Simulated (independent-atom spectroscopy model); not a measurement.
# Microprobe k-ratios of Na₂PH₃O₅

Material: Na₂PH₃O₅, density 2.301 g/cm³ (from a DFT-relaxed cell). Simulated microprobe data: single-scattering Monte Carlo (8000 tracks, Dirac elastic cross sections, Joy-Luo stopping), k-ratios against notional pure-element standards, absorption on the way out, no fluorescence or Coster-Kronig feeding. H to Be give no line. Absorption of lines under 1 keV comes from tables that are poor there, so their k-ratios are uncertain by tens of per cent; lines near an edge of the matrix are ill-defined too.

Beam 10 keV at normal incidence, take-off angle 52.5°.

| line | mass share (%) | k-ratio | k / mass fraction | escaping fraction | mean depth (nm) |
| --- | --- | --- | --- | --- | --- |
| Na Kα | 28.7 | 0.215 | 0.75 | 0.75 | 410 |
| P Kα | 19.4 | 0.162 | 0.84 | 0.92 | 370 |
| O Kα | 50.0 | 0.409 | 0.82 | 0.68 | 430 |

Run: 0.36 s of CPU time on 1 thread of Intel(R) Xeon(R) Processor @ 2.60GHz (shared host), peak memory 0.87 GiB. The time includes the standards where they had not yet been cached.
